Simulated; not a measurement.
Here is the system:

LaBiS2O:
```xyz
10
Lattice="3.9739 0.0000 0.0000 0.0000 3.9739 0.0000 0.0000 0.0000 13.7589" Properties=species:S:1:pos:R:3 pbc="T T T"
La     1.9869     0.0000     8.1190
La     0.0000     1.9869     5.6399
Bi     0.0000     1.9869    11.9777
Bi     1.9869     0.0000     1.7812
S      1.9869     0.0000    12.2880
S      0.0000     1.9869     1.4709
S      0.0000     1.9869     9.4916
S      1.9869     0.0000     4.2673
O      0.0000     0.0000     6.8795
O      1.9869     1.9869     6.8795
```

This is the LDA-relaxed structure. x, y and z are the axes in which the lattice vectors are written.

### Question
All from LDA in a plane-wave PAW code, unless another level is named. Give the highest zone-centre frequency (without LO–TO term).

### Answer
503 cm⁻¹.

### Question
Give the Young's modulus (polycrystalline Voigt–Reuss–Hill average).

### Answer
80.6 GPa.

### Question
Give the elastic constants (relaxed ions, GPa).

### Answer
C11 = 151, C12 = 65.6, C13 = 42.3, C33 = 86.1, C44 = 15.2, C66 = 71.8.

Space group P4/nmm. The workflow started from a Materials Project entry (that database holds measured and hypothetical structures alike); the Crystallography Open Database copy checked does not list it. Whether it is the stable phase at ambient conditions was not checked. The LDA relaxation kept the symmetry of its start; phonons show weakly imaginary modes. A crystal of weakly bound layers computed without a dispersion correction: the cell and the soft elastic constants depend strongly on that. Spin–orbit coupling is left out wherever it is not named.

Potentials: the earlier of the program's two PAW sets. The files were generated under PBE; for other functionals the program regenerates the frozen cores, and for LDA and PBEsol the local potential too.
